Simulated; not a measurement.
Sb:
```
Sb
1.0
    6.46122     0.00000     0.00000
    0.00000     6.46122     0.00000
    0.00000     0.00000    33.00000
Sb
6
Direct
  0.00000   0.00000   0.50000
  0.50000   0.50000   0.50000
  0.15525   0.65525   0.54760
  0.84475   0.34475   0.54760
  0.34475   0.15525   0.45240
  0.65525   0.84475   0.45240
```
Free-standing layer in the xy plane with vacuum along z and no interaction between images.

Relaxed with r²SCAN+D4.

**Question.** All from the unnamed program at the r²SCAN+D4 level (PAW), unless another level is named. Give the electronic character.

**Answer.** metallic.

**Question.** Give the work function.

**Answer.** 4.03 eV.

Space group P-42_1m. The layer was typed in or built on a layer type; whether it exists free-standing was not checked. The cell was relaxed with r²SCAN+D4 under the symmetry of its start; its stability against distortions is not shown here. Spin–orbit coupling is left out wherever it is not named.

Potentials: the later of the program's two PAW sets.
